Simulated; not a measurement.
The relaxed structure here is a generated cell of GeSe: the first start was made by placing the elements on the sites of a structure type, and the end was not matched to a known phase here, so it may be hypothetical. Known forms of GeSe include space group No. 62.

One stationary structure of GeSe. These are PBEsol (plane waves to 420 eV, PAW, scalar-relativistic) values and carry that method's errors.

```cif
data_Ge4Se4
_chemical_formula_sum 'Se4 Ge4'
_space_group_name_H-M_alt 'P 1'
_space_group_IT_number 1
_cell_length_a 6.00781
_cell_length_b 6.00781
_cell_length_c 6.00781
_cell_angle_alpha 108.252
_cell_angle_beta 108.252
_cell_angle_gamma 111.938
loop_
_space_group_symop_operation_xyz
  'x, y, z'
loop_
_atom_site_label
_atom_site_type_symbol
_atom_site_fract_x
_atom_site_fract_y
_atom_site_fract_z
_atom_site_occupancy
Se1 Se 0.75000 0.75000 0.00000 1
Se2 Se 0.25000 0.25000 0.00000 1
Se3 Se 0.25000 0.75000 0.50000 1
Se4 Se 0.75000 0.25000 0.50000 1
Ge1 Ge 0.20550 0.70550 0.91100 1
Ge2 Ge 0.29450 0.20550 0.50000 1
Ge3 Ge 0.70550 0.79450 0.50000 1
Ge4 Ge 0.79450 0.29450 0.08900 1
```

Question: Find the space group and the Wyckoff positions (tolerance 0.01 Å).

Answer: Space group I4/mcm (No. 140); a = 7.041 Å, b = 7.041 Å, c = 6.724 Å, α = 90.00°, β = 90.00°, γ = 90.00°

| atom | site | symmetry | x | y | z |
|---|---|---|---|---|---|
| Se | 4a | 422 | 0.0000 | 0.0000 | 0.2500 |
| Se | 4b | -42m | 0.0000 | 0.5000 | 0.2500 |
| Ge | 8h | m.2m | 0.2055 | 0.2945 | 0.0000 |

Question: Give the shortest distances between elements (the closest pairs, up to four, under 3.6 Å).

Answer: Ge–Se 2.65 Å; Se–Se 3.36 Å; Ge–Ge 3.48 Å.

The volume per atom is 20.84 Å³. The band gap is zero (metallic) and the density of states at the Fermi level is about 0.56 states/eV/atom (0.05 eV Fermi–Dirac broadening, 10×10×10 k-mesh).

No spin polarisation in the result.

The run could not lose the symmetry of its start, so the end can be a saddle point.
